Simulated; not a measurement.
Level of theory: DFT PBEsol, scalar-relativistic, plane waves, PAW.

Plane waves to 420 eV, a k mesh through Γ of 10×10×12 on the computed 4-atom cell and Gaussian smearing (0.10 eV); no spin polarisation.

Structure with the computed forces (eV/Å) in the last three columns:

```xyz
4
Lattice="-1.8665 1.9059 4.4098 2.0712 -2.0146 4.5498 1.9836 2.1317 -4.4584" Properties=species:S:1:pos:R:3:forces:R:3 pbc="T T T" pressure_GPa=-1.54
Li    0.1692    1.9700    2.3226   -0.2700    0.1340   -0.2480
Li    2.1001    0.1771    2.2314    0.0520   -0.4280   -0.0140
Li    0.1686   -0.1197    4.5637   -0.3380    0.2640   -0.0310
Al   -0.1473   -0.0588   -0.1366    0.5560    0.0300    0.2940
```

Stress tensor (GPa, compression positive):

```
-1.33 -2.11 -1.06
-2.11 -1.41  0.49
-1.06  0.49 -1.87
```

Run time: the PBEsol single point behind this (4 atoms in its input) took 25 s of wall time on one thread (processor not recorded). The program was a development build.
